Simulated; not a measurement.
A run. Input:

Input:
```yaml
crystal:
  lattice:
    - [4.169217228, 0.0, 0.0]
    - [-2.084608614, 3.6106480333, 0.0]
    - [0.0, 0.0, 40.0]
  periodic: [true, true, false]
  atoms:
    - { symbol: Te, position: [0.6666666667, 0.3333333333, 0.4145423797] }
    - { symbol: Al, position: [0.0, 0.0, 0.445547183] }
    - { symbol: Te, position: [0.0, 0.0, 0.5089966281] }
    - { symbol: Al, position: [0.3333333333, 0.6666666667, 0.5513806742] }
    - { symbol: Te, position: [0.6666666667, 0.3333333333, 0.5854576203] }
kpoints:
  mp_grid: { grid: [12, 12, 1] }
hamiltonian:
  xc: r2scan
  dispersion: d4
  pseudopotentials: { kind: paw }
scf:
  occupations: { method: gaussian, width: 0.005 }
relax:
  f_tol: 0.005
  max_steps: 150
output:
  eigenvalues: true
  stress: true
  write_potential: true
  volumetric_format: []
```

Output (shortened):

```
WARN output.stress: scf.convergence.dr2_threshold = 2.5e-8 eV (the default of a walk held to its f_tol) is looser than the 5e-10 eV advised for a printed …
Pseudopotential: Te, paw, valence charge 16
Pseudopotential: Al, paw, valence charge 3
Functional definition: r2SCAN
Crystal: 5 atoms, lattice volume = 602.143 Å³
Basis set: ecut = 500 eV, 15367 PW (Γ), exchange–correlation on 128×128×1200 points (64 copies of the dense FFT grid, shifted against one another)
Bands: 33, of which v1, the nominal top of the filled ones, is band 27 counted from 1 (26 counted from 0)
Symmetry: 6 space group operations
Space group: P3m1 (ITA 156), of the structure as read, at distance tolerance 8.4e-5 Å
k-points: 19 of 144 (time reversal used)
SCF 1 converged in 10 iterations: F = -22068.162309 eV  dr2 = 5.48e-8
relax step   1: F+E_penalty+E_count = -22068.16230935 eV  Δ(F+E_penalty+E_count) = +0.000e0 eV  max|allowed force component| = 2.417e-1 eV/Å  Δτ_max = 0.0000 Å  (10 SCF iters, dr2 threshold 6.25e-7 eV, accepted)
Crystal: 5 atoms, lattice volume = 602.143 Å³
SCF 2 converged in 8 iterations: F = -22068.115403 eV  dr2 = 9.04e-7
relax step   2: F+E_penalty+E_count = -22068.11540311 eV  Δ(F+E_penalty+E_count) = +4.691e-2 eV  max|allowed force component| = 5.869e-1 eV/Å  Δτ_max = 0.1476 Å  (8 SCF iters, dr2 threshold 3.65e-6 eV, rejected (line search))
Crystal: 5 atoms, lattice volume = 602.143 Å³
SCF 3 converged in 9 iterations: F = -22068.170147 eV  dr2 = 2.41e-8
relax step   3: F+E_penalty+E_count = -22068.17014714 eV  Δ(F+E_penalty+E_count) = -7.838e-3 eV  max|allowed force component| = 2.187e-2 eV/Å  Δτ_max = 0.0388 Å  (9 SCF iters, accepted)
Crystal: 5 atoms, lattice volume = 602.143 Å³
SCF 4 converged in 6 iterations: F = -22068.170188 eV  dr2 = 9.13e-9
relax step   4: F+E_penalty+E_count = -22068.17018823 eV  Δ(F+E_penalty+E_count) = -4.109e-5 eV  max|allowed force component| = 6.527e-3 eV/Å  Δτ_max = 0.0014 Å  (6 SCF iters, accepted)
Crystal: 5 atoms, lattice volume = 602.143 Å³
SCF 5 converged in 6 iterations: F = -22068.170191 eV  dr2 = 1.69e-9
relax step   5: F+E_penalty+E_count = -22068.17019057 eV  Δ(F+E_penalty+E_count) = -2.344e-6 eV  max|allowed force component| = 6.644e-3 eV/Å  Δτ_max = 0.0010 Å  (6 SCF iters, accepted)
Crystal: 5 atoms, lattice volume = 602.143 Å³
SCF 6 converged in 4 iterations: F = -22068.170193 eV  dr2 = 1.45e-8
relax step   6: F+E_penalty+E_count = -22068.17019314 eV  Δ(F+E_penalty+E_count) = -2.570e-6 eV  max|allowed force component| = 7.254e-4 eV/Å  Δτ_max = 0.0004 Å  (4 SCF iters, accepted)
Crystal: 5 atoms, lattice volume = 602.143 Å³
SCF 7 converged in 2 iterations: F = -22068.170193 eV  dr2 = 3.72e-9
WARN: The output density's exchange-correlation potential varies sharply where the density is thin …
SCF converged after 2 iterations
Stability not checked: this state was not tested for a lower state beside it, because too few of the mixer's solves of this state at the end of the SCF gave a …
Free energy (F): -22068.170193 eV
Harris-Foulkes:  -22068.170193 eV  (|F-HF|=6.77e-10)
Internal energy: -22068.170193 eV  (E = F + TS)
E sigma→0 (E₀):  -22068.170193 eV
Fermi energy:    -4.660567 eV
--- Per-component energies (eV) ---
  E_band       = -1515.698096
  E_kinetic    = 585.180812
  E_local      = -124266.876055  (includes V_loc(G=0)·N_el)
  E_nonlocal   = -911.678446
  E_hartree    = 62316.562265
  E_xc         = -417.539511
  E_vxc        = -395.379481  (∫ρ·V_xc dr)
  E_paw        = -15006.453121  (= ΣΔE_a)
  E_vpaw       = -1183.178375  (= ΣTr[D̂ρ^β])
  E_aug_tail   = -0.000112  (compensation charges beyond the density's cutoff)
  E_vtau       = 23.113400  (kinetic-family band-sum trace: ∫τ·v_τ [+ j·A + Jᵃ·Aᵃ] dr)
  E_ewald      = 55632.387541
  E_disp       = -0.487917  (pairwise vdW)
  E_core_change = 0.734350  (= ΣΔE_core)
  E_smearing   =  0.000000  (= −TS)
  E_closure    =  0.000000  (closes the sum)
  Σ components = -22068.170193   (vs F -22068.170193, Δ=0.00e0)
--- Forces (eV/Å), atoms counted from 1 ---
  atom   1  Te     0.00000000     0.00000000    -0.00053712
  atom   2  Al     0.00000000     0.00000000     0.00068086
  atom   3  Te     0.00000000     0.00000000    -0.00032129
  atom   4  Al     0.00000000     0.00000000     0.00070701
  atom   5  Te     0.00000000     0.00000000    -0.00056661
  max |Σ_I F_I| component: 3.72e-5 eV/Å
--- 2D stress c σ (N/m, compression-positive) ---
       -2.054161       0.000000       0.000000
        0.000000      -2.054161       0.000000
        0.000000       0.000000       0.000000
  P = ½ c Tr σ = -2.0542 N/m
--- Band table (eV; the first three rows and the last of 19) ---
  k-point 0: bands = ["-43.1642", "-43.1642", "-43.0976", "-43.0976", "-43.0740", "-42.2473", "-42.2014", "-42.2014", "-42.1063", "-42.1063", "-41.7440", "-41.7440", "-41.6907", "-41.6907", "-41.6708", "-18.1166", "-17.3791", "-16.0359", "-10.8215", …
  k-point 1: bands = ["-43.1642", "-43.1640", "-43.0976", "-43.0976", "-43.0739", "-42.2472", "-42.2014", "-42.2014", "-42.1063", "-42.1061", "-41.7440", "-41.7438", "-41.6908", "-41.6907", "-41.6707", "-18.0627", "-17.3234", "-16.0021", "-10.7940", …
  k-point 2: bands = ["-43.1642", "-43.1634", "-43.0978", "-43.0976", "-43.0736", "-42.2470", "-42.2016", "-42.2014", "-42.1063", "-42.1056", "-41.7440", "-41.7433", "-41.6910", "-41.6908", "-41.6704", "-17.9066", "-17.1624", "-15.9084", "-10.7449", …
  k-point 18: bands = ["-43.1627", "-43.1622", "-43.0982", "-43.0982", "-43.0722", "-42.2458", "-42.2021", "-42.2020", "-42.1049", "-42.1046", "-41.7426", "-41.7421", "-41.6914", "-41.6914", "-41.6691", "-16.8767", "-16.1316", "-15.4487", "-11.5637", …
  ° read free of the cell's end (the report's vacuum.weakly_bound_levels)
--- Relaxed structure (6 steps of the walk, 5 accepted, 0 SCFs on fresh bases) ---
  F+E_penalty+E_count = -22068.17019314 eV   max|allowed force component| = 7.254e-4 eV/Å
  cell:  # Å, volume = 602.1430 Å³
    - [4.169217227974747, 0.0, 0.0]
    - [-2.0846086139873736, 3.610648033321869, 0.0]
    - [0.0, 0.0, 40.0]
  atoms:
    - { symbol: Te, position: [0.6666666666666666, 0.3333333333333333, 0.4155234319975263] }
    - { symbol: Al, position: [-2.365665195018045e-17, -1.4802973661453342e-17, 0.445570034388126] }
    - { symbol: Te, position: [-2.3547639879384956e-17, -1.4802973661453342e-17, 0.5091081112788329] }
    - { symbol: Al, position: [0.3333333333333333, 0.6666666666666667, 0.5511481044178078] }
    - { symbol: Te, position: [0.6666666666666666, 0.3333333333333333, 0.5845748032177075] }
```

Cost: about 6 core-minutes (a rough figure) on shared cores.

This run is a variant of the relaxed cell: strain +2 % along x, +2 % along y, atoms relaxed.

The layer was typed in or built on a layer type; whether it exists free-standing was not checked. The strained cell keeps its size and symmetry.

Potentials: the later of the program's two PAW sets.

The program is a plane-wave DFT code.
